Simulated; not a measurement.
Ge:
```cif
data_Ge8
_chemical_formula_sum 'Ge8'
_space_group_name_H-M_alt 'P 1'
_space_group_IT_number 1
_cell_length_a 4.06500
_cell_length_b 4.06500
_cell_length_c 13.34095
_cell_angle_alpha 90.000
_cell_angle_beta 90.000
_cell_angle_gamma 120.000
loop_
_space_group_symop_operation_xyz
  'x, y, z'
loop_
_atom_site_label
_atom_site_type_symbol
_atom_site_fract_x
_atom_site_fract_y
_atom_site_fract_z
_atom_site_occupancy
Ge1 Ge 0.00000 0.00000 0.40681 1
Ge2 Ge 0.00000 0.00000 0.59319 1
Ge3 Ge 0.00000 0.00000 0.90681 1
Ge4 Ge 0.00000 0.00000 0.09319 1
Ge5 Ge 0.33333 0.66667 0.34417 1
Ge6 Ge 0.66667 0.33333 0.65583 1
Ge7 Ge 0.66667 0.33333 0.84417 1
Ge8 Ge 0.33333 0.66667 0.15583 1
```

Relaxed with PBE.

Q: Which orbitals make up the states near the Fermi level in PBE (plane waves, PAW)?

A: Within 0.5 eV of the Fermi level: Ge 4p 81 %, Ge 4s 17 %. Projections are on Löwdin-orthogonalised atomic valence shells; empty p or d shells of many metals are not among them.

Q: Tabulate the density of states.

A: States/eV per cell of 8 atoms, in 0.25 eV bins, energy from the Fermi level.

```tsv
E (eV)	total	Ge 4p	Ge 4s
-7.85	3.17	1.30	1.85
-7.60	2.40	1.01	1.38
-7.35	3.24	1.44	1.78
-7.10	3.40	1.55	1.83
-6.85	2.64	1.21	1.41
-6.60	1.83	0.81	1.01
-6.35	1.77	0.80	0.96
-6.10	1.43	0.65	0.77
-5.85	1.22	0.56	0.66
-5.60	1.06	0.49	0.57
-5.35	0.92	0.42	0.49
-5.10	0.80	0.37	0.42
-4.85	0.68	0.32	0.36
-4.60	0.60	0.28	0.32
-4.35	1.29	0.99	0.28
-4.10	3.99	3.64	0.32
-3.85	3.98	3.62	0.34
-3.60	4.82	4.42	0.37
-3.35	4.81	4.43	0.35
-3.10	4.54	4.22	0.29
-2.85	4.51	4.26	0.23
-2.60	6.22	5.94	0.25
-2.35	5.28	5.01	0.24
-2.10	6.73	6.49	0.21
-1.85	6.04	5.85	0.15
-1.60	5.00	4.86	0.11
-1.35	3.57	3.46	0.08
-1.10	2.36	2.30	0.05
-0.85	1.67	1.63	0.02
-0.60	1.12	1.10	0.01
-0.35	0.68	0.67	0.00
-0.10	0.25	0.24	0.01
0.15	0.06	0.03	0.02
0.40	0.65	0.34	0.28
0.65	1.71	0.97	0.66
0.90	2.95	1.75	1.04
1.15	4.41	2.68	1.51
1.40	5.84	3.64	1.86
1.65	5.08	3.25	1.48
1.90	3.66	2.36	1.02
2.15	4.29	2.83	1.06
2.40	3.87	2.73	0.76
2.65	5.52	4.00	1.01
2.90	5.82	4.21	1.03
3.15	3.35	2.55	0.42
3.40	5.40	4.21	0.50
3.65	6.04	4.74	0.51
3.90	6.13	4.74	0.52
4.15	5.08	3.86	0.40
4.40	5.54	4.11	0.45
4.65	5.42	4.00	0.41
4.90	4.93	3.56	0.40
```

Space group P6_3/mmc. The first step of the workflow began from a Materials Project structure, measured or hypothetical; the Crystallography Open Database copy checked does not list it. It is not the phase usual at ambient conditions (space group No. 227). The cell was relaxed with PBE under the symmetry of its start; its stability against distortions is not shown here. Scalar-relativistic: spin–orbit coupling is off unless named, which matters more the heavier the elements.

Potentials: the later of the program's two PAW sets.
